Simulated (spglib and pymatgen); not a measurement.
Space group Pm-3m (No. 221); a = b = c = 3.9360 Å, α = β = γ = 90.00°

```tsv
atom	site	symmetry	x	y	z
Rb	1a	m-3m	0.0000	0.0000	0.0000
Cl	1b	m-3m	0.5000	0.5000	0.5000
```

### Question
Describe the stacking of atomic layers parallel to (211) and the surface mesh of an ideal cut.

### Answer
Surface mesh 5.566 Å × 6.817 Å, angle 90.0°, area 37.95 Å². The stacking repeats (up to a lateral shift) every 1.607 Å. Layers (atoms within 0.1 Å grouped), per mesh:

```tsv
layer	height (Å)	atoms	formal charge	gap to next (Å)
1	0.00	Cl Rb	0	1.61
```

With formal charges Rb +1, Cl -1: every layer is neutral, Tasker type I (non-polar).

Structure: Materials Project mp-23299, relaxed with DFT. By spglib and pymatgen, symprec 0.01 Å.
